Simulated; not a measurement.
Relaxed-ion elastic tensor of MgTl (CsCl type, space group No. 221) in GPa (Voigt order), DFT-PBE with PAW potentials; density 7.53 g/cm³, 25.22 Å³ per atom.

```json
[
 {"": "1", "1": "41.1", "2": "28.3", "3": "28.3", "4": "0.0", "5": "0.0", "6": "0.0"},
 {"": "2", "1": "28.3", "2": "41.1", "3": "28.3", "4": "0.0", "5": "0.0", "6": "0.0"},
 {"": "3", "1": "28.3", "2": "28.3", "3": "41.1", "4": "0.0", "5": "0.0", "6": "0.0"},
 {"": "4", "1": "0.0", "2": "0.0", "3": "0.0", "4": "8.0", "5": "0.0", "6": "0.0"},
 {"": "5", "1": "0.0", "2": "0.0", "3": "0.0", "4": "0.0", "5": "8.0", "6": "0.0"},
 {"": "6", "1": "0.0", "2": "0.0", "3": "0.0", "4": "0.0", "5": "0.0", "6": "8.0"}
]
```

Problem. Is the crystal mechanically stable?

Solution. Yes: the smallest eigenvalue of C is 8.0 GPa.

Problem. Work out the Voigt, Reuss and Hill averages.

Solution. K_V = 32.6, K_R = 32.6, K_H = 32.6; G_V = 7.3, G_R = 7.2, G_H = 7.3 GPa.

Problem. Give Young's modulus, Poisson's ratio, Pugh's ratio and the universal anisotropy index.

Solution. E = 9KG/(3K + G) = 20.3 GPa; ν = 0.40; K/G = 4.47 (ductile by the Pugh limit of 1.75); A_U = 5G_V/G_R + K_V/K_R − 6 = 0.06.

Problem. Estimate the sound speeds and the Debye temperature.

Solution. v_l = √((K + 4G/3)/ρ) = 2370 m/s, v_t = √(G/ρ) = 983 m/s, mean 1110 m/s; Θ = (h/k)(3n/4πV)^(1/3) v_m = 113 K.

Problem. Give the Zener ratio and Young's modulus along [100], [110] and [111].

Solution. A = 2C44/(C11 − C12) = 1.25; 1/E = S11 − 2(S11 − S12 − S44/2)Γ with Γ = 0, 1/4, 1/3 gives 18.0, 20.9, 22.1 GPa.

Problem. Solve the Christoffel equation for the three sound speeds along [100], [110], [111].

Solution. Eigenvalues of C_ijkl n_j n_l equal ρv². In km/s, slowest first: [100] 1.03, 1.03, 2.34; [110] 0.92, 1.03, 2.38; [111] 0.96, 0.96, 2.39.

Space group Pm-3m (CsCl type). The workflow started from a Materials Project entry (that database holds measured and hypothetical structures alike); the Crystallography Open Database files this formula in space group No. 221, but the cells were not matched. Its standing as an ambient phase is unchecked. The PBE relaxation kept the symmetry of its start; of distortions, only those at the zone centre were tested. As this level gives no gap, shear constants depend on the k-mesh and smearing (Fermi–Dirac, 0.1 eV here). Scalar-relativistic: spin–orbit coupling is off unless named, which matters more the heavier the elements.

Potentials: the later of the program's two PAW sets.
